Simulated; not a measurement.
ZnInNO in space group P3m1 (No. 156; In on 1b, Zn on 1c, O on 1b, N on 1c) at seven volumes, plane-wave PAW r²SCAN, shape and atoms relaxed at each. One row is withheld.

```tsv
V (Å³/atom)	P (GPa)	gap on the k-mesh (eV)
12.653	?	?
13.071	9.64	0.37
13.488	4.45	0.32
13.905	0.00	0.28
14.322	-3.80	0.23
14.739	-7.05	0.19
15.156	-9.81	0.14
```

### Question
Fit the shown pressures and predict the withheld one.

### Answer
Third-order Birch–Murnaghan: P = (3/2)B₀(x^(7/2) − x^(5/2))[1 + (3/4)(B′ − 4)(x − 1)] with x = (V₀/V)^(2/3). Least squares on the six rows gives V₀ = 13.905 Å³/atom, B₀ = 136.7 GPa, B′ = 4.24. At V = 12.653, x = 1.0649 and P = 15.76 GPa. The run itself gave 15.67 GPa.

### Question
Do the same for the gap.

### Answer
A parabola in y = ln(V/V₀) gives E_g = 0.28 + (-1.5)y + (-1)y² eV; at y = -0.0944 that is 0.41 eV. The run gave 0.43 eV.

The start of the workflow was typed in or built on a structure type; neither database checked (COD, Materials Project) lists it. Whether it is the stable phase at ambient conditions was not checked. Symmetry was held in the r²SCAN relaxation; its stability against distortions is not shown here. Spin–orbit coupling is left out wherever it is not named.

Potentials: the earlier of the program's two PAW sets. The files were generated under PBE; for other functionals the program regenerates the frozen cores, and for LDA and PBEsol the local potential too.
